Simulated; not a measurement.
A run. Input:

Input:
```yaml
crystal:
  lattice:
    - [0.0, 3.2882419676, 3.2882419676]
    - [3.2882419676, 0.0, 3.2882419676]
    - [3.2882419676, 3.2882419676, 0.0]
  atoms:
    - { symbol: Ag, position: [0.0, 0.0, 0.0] }
    - { symbol: I, position: [0.25, 0.25, 0.25] }
kpoints:
  mp_grid: { grid: [6, 6, 6] }
hamiltonian:
  xc: hse06
  pseudopotentials: { kind: paw }
scf:
  n_extra_bands: 6
  occupations: { method: fixed }
output:
  eigenvalues: true
  eigenstates:
    e_range: [-9.0, 10.7]
    kpoints:
      - [0.0, 0.0, 0.0]  # VBM
      - [0.0, 0.0, 0.0]  # CBM
      - [0.0, 0.0, 0.0]  # GAMMA
      - [0.5, 0.0, 0.5]  # X
      - [0.5, 0.5, 0.5]  # L
      - [0.5, 0.25, 0.75]  # W
      - [0.375, 0.375, 0.75]  # K
      - [0.625, 0.25, 0.625]  # U
```

Output (shortened):

```
Pseudopotential: Ag, paw, valence charge 19
Pseudopotential: I, paw, valence charge 17
Functional definition: HSE06
davidson cushion auto → on  (no smearing: the cushion is to keep the highest requested band from converging to the state above it …
Crystal: 2 atoms, lattice volume = 71.108 Å³
Basis set: ecut = 420 eV, 1411 PW (Γ)
Bands: 24, of which v1, the nominal top of the filled ones, is band 18 counted from 1 (17 counted from 0)
Symmetry: 24 space group operations
Space group: F-43m (ITA 216), of the structure as read, at distance tolerance 4.1e-5 Å
k-points: 16 of 216 (time reversal used)
SCF iter   1: F=—  HF=-15104.002688 eV  |F-HF|=—  |Δ(HF+E_count)|=         —  Δρ=1.42e-3  dr2=1.75e-3  ethr=1.77e-3  ⟨swp⟩=10.2  Hψ=1829  notcnv=0
preconditioner: auto → none
iter 2 solved again at ethr=2.34e-7 eV; its pass at ethr=4.85e-6 eV (dr2=8.44e-5 eV) is discarded
SCF iter   2: F=-15104.002794 eV  HF=-15104.002721 eV  |F-HF|=7.32e-5  |Δ(HF+E_count)|=   3.33e-5  Δρ=3.78e-4  dr2=8.49e-5  ethr=2.34e-7  ⟨swp⟩=3.0  Hψ=2167  notcnv=0
SCF 1 stopped early in 2 iterations: F = -15104.002794 eV  dr2 = 8.49e-5
Crystal: 2 atoms, lattice volume = 71.108 Å³
Exchange kernel: α = 0.2500, screened, ω = 0.2079 Å⁻¹, Wigner–Seitz truncation, v(0) = 1046.9085 eV·Å³, q-mesh 6×6×6, nearest image of the exchange supercell L …
Frozen-core exchange: fock
SCF iter   1: F=—  HF=-15112.168607 eV  |F-HF|=—  |Δ(HF+E_count)|=         —  Δρ=7.48e-3  dr2=4.57e-2  ethr=2.36e-6  ⟨swp⟩=6.5  Hψ=1757  notcnv=0
preconditioner: auto → none
SCF iter   2: F=—  HF=-15112.157666 eV  |F-HF|=—  |Δ(HF+E_count)|=   1.09e-2  Δρ=3.37e-3  dr2=6.30e-3  ethr=2.36e-6  ⟨swp⟩=4.1  Hψ=1376  notcnv=0
SCF iter   3: F=—  HF=-15112.163656 eV  |F-HF|=—  |Δ(HF+E_count)|=   5.99e-3  Δρ=1.49e-3  dr2=1.30e-3  ethr=2.36e-6  ⟨swp⟩=4.0  Hψ=1305  notcnv=0
SCF iter   4: F=—  HF=-15112.163461 eV  |F-HF|=—  |Δ(HF+E_count)|=   1.95e-4  Δρ=6.79e-4  dr2=2.16e-4  ethr=2.36e-6  ⟨swp⟩=2.4  Hψ=855  notcnv=0
SCF iter   5: F=—  HF=-15112.163827 eV  |F-HF|=—  |Δ(HF+E_count)|=   3.66e-4  Δρ=3.71e-4  dr2=8.56e-5  ethr=5.00e-7  ⟨swp⟩=3.2  Hψ=1088  notcnv=0
SCF iter   6: F=-15112.163803 eV  HF=-15112.163803 eV  |F-HF|=1.34e-7  |Δ(HF+E_count)|=   2.45e-5  Δρ=3.12e-5  dr2=3.14e-6  ethr=2.30e-7  ⟨swp⟩=3.0  Hψ=971  notcnv=0
SCF 2 stopped early in 6 iterations: F = -15112.163803 eV  dr2 = 3.14e-6
hybrid outer 1: dexx = +8.881e-3 eV, tail = 2.86e-5 eV
Crystal: 2 atoms, lattice volume = 71.108 Å³
Exchange kernel: α = 0.2500, screened, ω = 0.2079 Å⁻¹, Wigner–Seitz truncation, v(0) = 1046.9085 eV·Å³, q-mesh 6×6×6, nearest image of the exchange supercell L …
Frozen-core exchange: fock
SCF iter   1: F=—  HF=-15112.163821 eV  |F-HF|=—  |Δ(HF+E_count)|=         —  Δρ=4.36e-5  dr2=9.83e-7  ethr=3.97e-7  ⟨swp⟩=3.0  Hψ=976  notcnv=0
preconditioner: auto → none
iter 2 solved again at ethr=2.05e-10 eV; its pass at ethr=2.19e-9 eV (dr2=7.39e-8 eV) is discarded
SCF iter   2: F=-15112.163821 eV  HF=-15112.163821 eV  |F-HF|=9.95e-9  |Δ(HF+E_count)|=   1.96e-7  Δρ=1.46e-5  dr2=9.07e-8  ethr=2.05e-10  ⟨swp⟩=2.0  Hψ=2023  notcnv=0
SCF 3 converged in 2 iterations: F = -15112.163821 eV  dr2 = 9.07e-8
hybrid outer 2: dexx = +2.943e-7 eV, tail = 2.27e-7 eV, Δε = 2.95e-3 eV (about 3.17e-4 eV left of the loop's levels)
NSCF: frozen V_eff on 8 k-points
hybrid SCF converged: 2 outer / 8 inner (+2 warm-up), last move |dexx| = 2.94e-7 eV, tail = 2.27e-7 eV
Stability not checked (fock_operator)
Free energy (F): -15112.163821 eV
Frozen-core exchange: fock
Harris-Foulkes:  -15112.163821 eV  (|F-HF|=9.95e-9)
Internal energy: -15112.163821 eV  (E = F + TS)
E sigma→0 (E₀):  -15112.163821 eV
Fermi energy:    5.517223 eV
--- Per-component energies (eV) ---
  E_band       = -879.121022
  E_kinetic    = 717.752590
  E_local      = -5599.086840  (includes V_loc(G=0)·N_el)
  E_nonlocal   = -6.711496
  E_hartree    = 2648.325946
  E_xc         = -249.447024
  E_vxc        = -287.114370  (∫ρ·V_xc dr)
  E_exx        = -130.433246  (= α·E_x^exact, valence–valence)
  E_paw        = -8661.845786  (= ΣΔE_a)
  E_vpaw       = -739.732143  (= ΣTr[D̂ρ^β])
  E_aug_tail   = 0.000281  (compensation charges beyond the density's cutoff)
  E_ewald      = -3829.781878
  E_core_change = -0.936367  (= ΣΔE_core)
  E_smearing   =  0.000000  (= −TS)
  E_closure    =  0.000000  (closes the sum)
  Σ components = -15112.163821   (vs F -15112.163821, Δ=1.82e-12)
  [band-id]    e_kinetic+e_local+e_nonlocal+2·e_hartree+e_vxc+2·e_exx+e_vpaw+e_augmentation_tail = -879.106580   (vs E_band -879.121022, Δ=1.44e-2)
--- Band table (eV; the first three rows and the last of 16) ---
  k-point 0: bands = ["-89.3111", "-51.5253", "-51.5253", "-51.5253", "-41.4031", "-41.4031", "-41.4031", "-41.3990", "-41.3990", "-7.9480", "0.9097", "0.9097", "0.9097", "1.9200", "1.9200", "5.5172", "5.5172", "5.5172", "8.0172", "12.5258", "12.5258", …
  k-point 1: bands = ["-89.3111", "-51.5253", "-51.5253", "-51.5252", "-41.4031", "-41.4031", "-41.4031", "-41.3990", "-41.3990", "-7.8767", "0.9363", "0.9571", "0.9571", "1.9158", "1.9158", "4.5024", "5.3322", "5.3322", "8.8619", "12.2215", "12.8084", …
  k-point 2: bands = ["-89.3111", "-51.5252", "-51.5252", "-51.5250", "-41.4032", "-41.4031", "-41.4031", "-41.3990", "-41.3990", "-7.7283", "1.0471", "1.0471", "1.1311", "1.9261", "1.9261", "2.9986", "4.9769", "4.9769", "9.4603", "12.9342", "13.0277", …
  k-point 15: bands = ["-89.3111", "-51.5251", "-51.5251", "-51.5248", "-41.4033", "-41.4032", "-41.4031", "-41.3989", "-41.3989", "-7.5530", "1.0370", "1.4058", "1.4862", "1.9197", "2.1651", "2.4407", "3.5130", "3.7698", "11.1652", "11.2168", "14.0450", …
```

Cost: about 110 core-seconds (a rough figure) on shared cores.

The points marked VBM and CBM come from a semilocal run.

Symmetry was held in the r²SCAN relaxation; phonons on a q-mesh show no instability. The run is not spin-polarised. Spin–orbit coupling is left out wherever it is not named.

Potentials: the later of the program's two PAW sets.

The program is a plane-wave DFT code.
